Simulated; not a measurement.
AlV₂C (MAX-211 type, space group P6_3/mmc)

```yaml
crystal:
  lattice:
    - [2.90518, 0.00000, 0.00000]
    - [-1.45259, 2.51596, 0.00000]
    - [0.00000, 0.00000, 13.13442]
  atoms:
    - { symbol: Al, position: [0.33333, 0.66667, 0.75000] }
    - { symbol: Al, position: [0.66667, 0.33333, 0.25000] }
    - { symbol: V, position: [0.33333, 0.66667, 0.08521] }
    - { symbol: V, position: [0.66667, 0.33333, 0.58521] }
    - { symbol: V, position: [0.66667, 0.33333, 0.91479] }
    - { symbol: V, position: [0.33333, 0.66667, 0.41479] }
    - { symbol: C, position: [0.00000, 0.00000, 0.00000] }
    - { symbol: C, position: [0.00000, 0.00000, 0.50000] }
```

The slice is a (0001) plane (indices of the conventional cell) through the point (0.667, 0.333, 0.250) (fractional), spanned by u = [110] and v = [1 -1 0] in vectors of this cell: u (2.91 Å) and v (5.03 Å, at 90° to u). It covers one period; positions are fractions (u, v).

Calculation: PBE (plane waves to 420 eV, PAW, scalar-relativistic). k mesh 18×18×4. Inside the PAW spheres the values are not all-electron values, and peaks at nuclei hang on which shells count as valence. AlV2C is run without spin polarisation. AlV2C, usually written V2AlC, is a known MAX phase; its cell here was built from the MAX-211 prototype, not taken from a measurement. AlV2C was relaxed with its symmetry unable to fall.

### Question
Predict the map of the electron localisation function (ELF) on the slice.

### Answer
```
|xxxx    --**####**####**--    xx|
|xx    ..--++**++++++**++--..    |
|  ....--++++++++==++++++++--....|
|====++****++++======++++****++==|
|%%%%%%####**++======++**####%%%%|
|@@@@@@%%##**++======++**##%%@@@@|
|@@@@@@%%%%##**++++++**##%%%%@@@@|
|@@@@@@@@%%##****++****##%%@@@@@@|
|@@@@@@@@@@%%**++==++**%%@@@@@@@@|
|@@@@@@@@@@##++--::--++##@@@@@@@@|
|@@@@@@@@%%++::      ::++%%@@@@@@|
|@@@@@@@@**::    xx    ::**@@@@@@|
|%%@@@@%%++..  xxxxxx  ..++%%@@@@|
|%%%%%%**--  xxxxxxxxxx  --**%%%%|
|**####**--    xxxxxx    --**####|
|++++**++--..    xx    ..--++**++|
|==++++++++--....  ....--++++++++|
|====++++****++======++****++++==|
|====++**####%%%%%%%%%%####**++==|
|====++**##%%@@@@@@@@@@%%##**++==|
|++++**##%%%%@@@@@@@@@@%%%%##**++|
|++****##%%@@@@@@@@@@@@@@%%##****|
|==++**%%@@@@@@@@@@@@@@@@@@%%**++|
|::--++##@@@@@@@@@@@@@@@@@@##++--|
|    ::++%%@@@@@@@@@@@@@@%%++::  |
|xx    ::**@@@@@@@@@@@@@@**::    |
|xxxx  ..++%%@@@@%%@@@@%%++..  xx|
|xxxxxx  --**%%%%%%%%%%**--  xxxx|
```
Scale: ten equal steps from 0.00 (start of ' ') to 0.69 (end of '@'), in the order ' .:-=+*#%@'. Values: electron localisation function (ELF). The map has 16 points along u (two characters each, u = 0 at the left) and 28 along v (v = 0 in the bottom row). Points within 0.4 Å of a nucleus are blanked (x), as the pseudised field means little there.
